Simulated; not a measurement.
O: computed property card

O:
```
O
1.0
    0.00000     1.76742     1.76742
    1.76742     0.00000     1.76742
    1.76742     1.76742     0.00000
O
1
Direct
  0.00000   0.00000   0.00000
```
Starting moments (μB, in the order of the atoms O): 2.0.

Space group Fm-3m (No. 225), fcc (Cu type); conventional cell a = b = c = 3.535 Å, α = β = γ = 90.00°.

Method: PBE+D3(BJ) in a plane-wave PAW code. Geometry: relaxed at this level of theory. Other levels are named where they apply.

**Cell and energy**

```
Quantity              Value
---------------  ----------
Volume per atom    11.04 Å³
Density          2.41 g/cm³
```

**Electronic structure**

```
Property                                                                    Result
------------------------------------  --------------------------------------------
Electronic character                                             metallic (no gap)
Density of states at the Fermi level  0.33 states/eV per atom (mean over ±0.08 eV)
```

**Magnetism**

```
Quantity                                            Result
----------------------------------------  ----------------
Magnetic order                               ferromagnetic
Net moment                                2.00 μB per atom
```

**Mechanics**

```
Quantity                                                                      Result
--------------------------------------------  --------------------------------------
Bulk modulus (Birch–Murnaghan fit)                                          60.1 GPa
Pressure derivative B′                                                           5.0
Elastic constants (relaxed ions, GPa)             C11 = 78.0, C12 = 50.8, C44 = 23.8
Mechanical stability                          stable (all eigenvalues of C positive)
Hill bulk and shear moduli                                         59.9 and 19.0 GPa
Young's modulus                                                             51.5 GPa
Poisson's ratio                                                                 0.36
Debye temperature from the elastic constants                                   423 K
```

The cell is a constructed one: a structure type filled with these elements; neither database checked (COD, Materials Project) lists it. It is not the usual solid phase (space group No. 12). Symmetry was held in the PBE+D3(BJ) relaxation; whether a distortion lowers the energy is not shown. The final state is ferromagnetic, chosen from 3 collinear starts compared on coarse meshes (ties went to the first, and starts can fall back to one state), not a proven ground state. The substance is a gas or liquid at ambient conditions. No Hubbard U is applied. As this level gives no gap, shear constants depend on the k-mesh and smearing (Fermi–Dirac, 0.1 eV here).

Potentials: the later of the program's two PAW sets.
